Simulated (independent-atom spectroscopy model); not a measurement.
CaH₁₂Cl₂O₆: X-ray fluorescence

Material: CaH₁₂Cl₂O₆, density 1.677 g/cm³ (from a DFT-relaxed cell). Simulated primary fluorescence of a thick homogeneous sample (Sherman equation, xraylib cascade cross sections); no secondary enhancement or detector response. Only a fixed set of main lines is modelled (Kα, Kβ; from Sc Lℓ, Lη, Lα, Lβ1-4,6,15, Lγ1-3; from Gd Mα and Mβ, which are rough), and Siegbahn partners within 80 eV are merged at their weighted mean. Lines under 1 keV or 0.3 % are left out.

Conditions: 40 keV photons, incidence 90°, take-off 30° from the surface.

```csv
energy (keV),assignment,relative intensity,depth (μm)
2.622,"Cl Kα1,2",79.5,11
2.816,"Cl Kβ1,3",7.8,13
3.690,"Ca Kα1,2",100.0,8.2
4.013,"Ca Kβ1,3",15.9,10
```

The depth is the 1/e sampling depth of each line in this geometry.

No peak is listed for H, O: its lines are not excited, lie outside the range or fall under the cut.
